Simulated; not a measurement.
Cu₃Rh and its competing phases

Computed with an electronic-structure code, DFT PBE, scalar-relativistic, plane waves, PAW. Settings: cutoff 420 eV, Γ-centred meshes spaced at most about 0.3 Å⁻¹, and about 0.25 Å⁻¹ or finer for metals (2π included), Gaussian smearing. No cell keeps a magnetic moment.

Energies over the elements count from the elements' standard structures at the same level, with no fitted energy shifts.

Temperature and zero-point effects are left out.

The competitors are the elements and 2 reference phases of this chemical system (from databases or known types: Cu3Rh, CuRh), relaxed at the same level; other known phases may be missing.

The candidate was reached from: random cell.

```yaml
crystal:
  lattice:
    - [-2.44964, 2.44964, 2.44964]
    - [2.44964, -2.44964, 2.44964]
    - [2.44964, 2.44964, -2.44964]
  atoms:
    - { symbol: Cu, position: [0.00000, 0.50000, 0.50000] }
    - { symbol: Cu, position: [0.50000, 0.00000, 0.50000] }
    - { symbol: Cu, position: [0.50000, 0.50000, 0.00000] }
    - { symbol: Rh, position: [0.00000, 0.00000, 0.00000] }
```

Question: Where does it stand against these competitors?

Answer: Not stable. Its formation energy is 0.666 eV/atom. The lowest competing mixture at this composition is this:

| phase | space group | source | share of atoms | ΔE_f (eV/atom) |
| --- | --- | --- | --- | --- |
| Cu | - | element | 0.7500 | -0.0001 |
| Rh | - | element | 0.2500 | -0.0007 |

The lowest database cells of Cu (-0.0001) and Rh (-0.0007) lie slightly below the reference, hence the non-zero entries.

The mixture lies at 0.000 eV/atom, and the candidate lies 0.67 eV/atom above it. The candidate matches no cell in the subsets of the Crystallography Open Database and the Materials Project at hand. A phase this far over the hull is unlikely to be made.
